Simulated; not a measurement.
RuBr₂:
```xyz
3
Lattice="3.6440 0.0000 0.0000 -1.8220 3.1558 0.0000 0.0000 0.0000 33.0000" Properties=species:S:1:pos:R:3 pbc="T T F"
Br     0.0000     2.1039    14.7599
Ru     0.0000     0.0000    16.5000
Br     0.0000     2.1039    18.2401
```
The run is spin-polarised; directions of the spins, atom by atom: ↑ ↑ ↑.
The layer is periodic in x and y and isolated along z.

Relaxed with PBE.

Task: Tabulate the total density of states from plane-wave PAW PBE.

Result: States/eV per cell of 3 atoms, means over 0.25 eV bins, energy of the bin centre from the valence-band maximum.

| E (eV) | total |
|---|---|
| -7.88 | 0.00 |
| -7.63 | 0.00 |
| -7.38 | 0.00 |
| -7.13 | 0.00 |
| -6.88 | 0.00 |
| -6.63 | 0.00 |
| -6.38 | 0.00 |
| -6.13 | 0.00 |
| -5.88 | 0.00 |
| -5.63 | 0.43 |
| -5.38 | 1.37 |
| -5.13 | 3.48 |
| -4.88 | 3.24 |
| -4.63 | 5.04 |
| -4.38 | 3.01 |
| -4.13 | 6.20 |
| -3.88 | 2.50 |
| -3.63 | 2.33 |
| -3.38 | 5.09 |
| -3.13 | 4.11 |
| -2.88 | 2.85 |
| -2.63 | 6.81 |
| -2.38 | 4.80 |
| -2.13 | 0.74 |
| -1.88 | 0.00 |
| -1.63 | 0.45 |
| -1.38 | 2.06 |
| -1.13 | 3.32 |
| -0.88 | 4.69 |
| -0.63 | 3.55 |
| -0.38 | 2.28 |
| -0.13 | 3.64 |
| 0.12 | 0.00 |
| 0.37 | 0.71 |
| 0.62 | 5.70 |
| 0.87 | 2.47 |
| 1.12 | 1.66 |
| 1.37 | 2.30 |
| 1.62 | 3.16 |
| 1.87 | 0.00 |
| 2.12 | 0.00 |
| 2.37 | 0.00 |
| 2.62 | 0.05 |
| 2.87 | 0.10 |
| 3.12 | 0.17 |
| 3.37 | 0.23 |
| 3.62 | 0.28 |
| 3.87 | 0.82 |
| 4.12 | 1.31 |
| 4.37 | 1.68 |
| 4.62 | 0.81 |
| 4.87 | 1.32 |
| 5.12 | 2.06 |

Space group P-6m2 (1H MX2-type). The layer was typed in or built on a layer type; whether it exists free-standing was not checked. The cell was relaxed with PBE under the symmetry of its start; whether a distortion lowers the energy is not shown. The final state is ferromagnetic, chosen from 2 collinear starts compared on coarse meshes (ties went to the first, and starts can fall back to one state), not a proven ground state. No Hubbard U is applied. Scalar-relativistic: spin–orbit coupling is off unless named, which matters more the heavier the elements.

Potentials: the later of the program's two PAW sets.
